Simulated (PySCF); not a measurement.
A molecule has these computed properties:

```
Property                                                                                               Result
-------------------------------------------------------------------------------------------------  ----------
mean static polarisability (B3LYP/def2-TZVPD, PySCF; gas phase, geometry r2SCAN-D4/def2-TZVP)      50.3 bohr³
mean static polarisability (CAM-B3LYP/def2-TZVPD, PySCF; gas phase, geometry r2SCAN-D4/def2-TZVP)  49.1 bohr³
dipole moment (CAM-B3LYP/def2-TZVPD, PySCF; gas phase, geometry r2SCAN-D4/def2-TZVP)                   0.10 D
orbital gap (CAM-B3LYP/def2-TZVPD, PySCF; gas phase, geometry r2SCAN-D4/def2-TZVP)                   10.30 eV
dipole moment (B3LYP/def2-TZVPD, PySCF; gas phase, geometry r2SCAN-D4/def2-TZVP)                       0.13 D
orbital gap (B3LYP/def2-TZVPD, PySCF; gas phase, geometry r2SCAN-D4/def2-TZVP)                        7.85 eV
highest occupied level (CAM-B3LYP/def2-TZVPD, PySCF; gas phase, geometry r2SCAN-D4/def2-TZVP)       -10.37 eV
highest occupied level (B3LYP/def2-TZVPD, PySCF; gas phase, geometry r2SCAN-D4/def2-TZVP)            -8.77 eV
```

Which substance is it?
A. BiBr2+ (SMILES [Br][Bi+][Br])
B. BeBrCl (SMILES [Cl][Be][Br])
C. ClSr (SMILES [Cl][Sr], multiplicity 2)
D. Cl3In (SMILES [Cl][In]([Cl])[Cl])

B, BeBrCl (SMILES [Cl][Be][Br]). The others differ: Cl3In (SMILES [Cl][In]([Cl])[Cl]) has dipole moment 0.00 D (CAM-B3LYP/def2-TZVPD, PySCF; gas phase, geometry PBE0-D3(BJ)/def2-SVP) and mean static polarisability 78.5 bohr³ (CAM-B3LYP/def2-TZVPD, PySCF; gas phase, geometry PBE0-D3(BJ)/def2-SVP); BiBr2+ (SMILES [Br][Bi+][Br]) has orbital gap 3.28 eV (B3LYP/def2-TZVPD, PySCF; gas phase, geometry B3LYP-D3(BJ)/def2-SVP) and mean static polarisability 82.3 bohr³ (B3LYP/def2-TZVPD, PySCF; gas phase, geometry B3LYP-D3(BJ)/def2-SVP); ClSr (SMILES [Cl][Sr], multiplicity 2) has dipole moment 5.10 D (B3LYP/def2-TZVPD, PySCF; gas phase, geometry B3LYP-D3(BJ)/def2-TZVPD) and mean static polarisability 163 bohr³ (B3LYP/def2-TZVPD, PySCF; gas phase, geometry B3LYP-D3(BJ)/def2-TZVPD).
